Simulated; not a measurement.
A starting guess for GaO:

```
CELL_PARAMETERS angstrom
      3.12000     0.00000     0.00000
     -1.56000     2.70200     0.00000
      0.00000     0.00000    13.90000
ATOMIC_POSITIONS crystal
  Ga 0.33333 0.66667 0.16150
  Ga 0.66667 0.33333 0.66150
  Ga 0.66667 0.33333 0.83850
  Ga 0.33333 0.66667 0.33850
  O  0.33333 0.66667 0.61110
  O  0.66667 0.33333 0.11110
  O  0.66667 0.33333 0.38890
  O  0.33333 0.66667 0.88890
```

**Question.** What pressure and largest force component does DFT-PBE+D3(BJ) with PAW potentials find here?

**Answer.** -1.2 GPa and 0.23 eV/Å.

**Question.** Cell and atoms are relaxed under the start's symmetry. What changes?

**Answer.** The volume shrinks by 9.8 % and the energy changes by -17 meV/atom; space group P6_3/mmc. Structure at the end of this first relaxation, on a coarse k-mesh:
```
CELL_PARAMETERS angstrom
      3.10067     0.00000     0.00000
     -1.55034     2.68526     0.00000
      0.00000     0.00000    12.70112
ATOMIC_POSITIONS crystal
  Ga 0.33333 0.66667 0.15201
  Ga 0.66667 0.33333 0.65201
  Ga 0.66667 0.33333 0.84799
  Ga 0.33333 0.66667 0.34799
  O  0.33333 0.66667 0.59564
  O  0.66667 0.33333 0.09564
  O  0.66667 0.33333 0.40436
  O  0.33333 0.66667 0.90436
```

The start of the workflow was typed in or built on a structure type; neither database checked (COD, Materials Project) lists it. Its standing as an ambient phase is unchecked. The PBE+D3(BJ) relaxation kept the symmetry of its start; its stability against distortions is not shown here.

Potentials: the earlier of the program's two PAW sets.
